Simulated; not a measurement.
N:
```cif
data_N4
_chemical_formula_sum 'N4'
_space_group_name_H-M_alt 'P 1'
_space_group_IT_number 1
_cell_length_a 4.05922
_cell_length_b 4.05922
_cell_length_c 5.23534
_cell_angle_alpha 90.000
_cell_angle_beta 90.000
_cell_angle_gamma 90.000
loop_
_space_group_symop_operation_xyz
  'x, y, z'
loop_
_atom_site_label
_atom_site_type_symbol
_atom_site_fract_x
_atom_site_fract_y
_atom_site_fract_z
_atom_site_occupancy
N1 N 0.90480 0.90480 0.00000 1
N2 N 0.09520 0.09520 0.00000 1
N3 N 0.59520 0.40480 0.50000 1
N4 N 0.40480 0.59520 0.50000 1
```

Relaxed with r²SCAN+D4.

**Question.** Decompose the optical modes at the zone centre into irreducible representations, and say which are infrared and Raman allowed.

**Answer.** Point group 4/mmm: Γ_opt = A1g + A2g + B1g + B1u + B2g + Eg + Eu. Infrared: Eu. Raman: A1g, B1g, B2g, Eg.

**Question.** Assign frequencies (DFPT, DFT-r²SCAN+D4 with PAW potentials).

**Answer.** Eu 53, Eg 55, B1u 85, B1g 103, A2g 115, A1g 2413, B2g 2414 cm⁻¹.

Subscripts of B labels follow the axes of the standard setting.

Space group P4_2/mnm. The first step of the workflow began from a Materials Project structure, measured or hypothetical; the Crystallography Open Database copy checked does not list it. It is not the usual solid phase (space group No. 205). The cell was relaxed with r²SCAN+D4 under the symmetry of its start; phonons on a q-mesh show weakly imaginary modes. The substance is a gas or liquid at ambient conditions.

Potentials: the later of the program's two PAW sets.
